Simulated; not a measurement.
A starting guess for AlRu:

```
CELL_PARAMETERS angstrom
      1.52664    -4.64204     0.00000
      1.52664     4.64204     0.00000
      0.00000     0.00000     3.83154
ATOMIC_POSITIONS crystal
  Al 0.63900 0.36100 0.25000
  Ru 0.91800 0.08200 0.25000
  Al 0.36100 0.63900 0.75000
  Ru 0.08200 0.91800 0.75000
```

What pressure and largest force component does r²SCAN in a plane-wave PAW code find here?

21.2 GPa and 2.26 eV/Å.

Cell and atoms are relaxed under the start's symmetry. What changes?

The volume grows by 1.6 % and the energy changes by -486 meV/atom; space group Cmcm. Structure at the end of this first relaxation, on an 11×11×9 k-mesh:
```
CELL_PARAMETERS angstrom
      1.48912    -4.54079     0.00000
      1.48912     4.54079     0.00000
      0.00000     0.00000     4.08146
ATOMIC_POSITIONS crystal
  Al 0.59232 0.40768 0.25000
  Ru 0.86417 0.13583 0.25000
  Al 0.40768 0.59232 0.75000
  Ru 0.13583 0.86417 0.75000
```

The start of the workflow was typed in or built on a structure type; neither database checked (COD, Materials Project) lists it. COD files the formula under space group No. 221, so this cell is another polymorph or a model. Its standing as an ambient phase is unchecked. The cell was relaxed with r²SCAN under the symmetry of its start; whether a distortion lowers the energy is not shown. The run is not spin-polarised.

Potentials: the later of the program's two PAW sets.
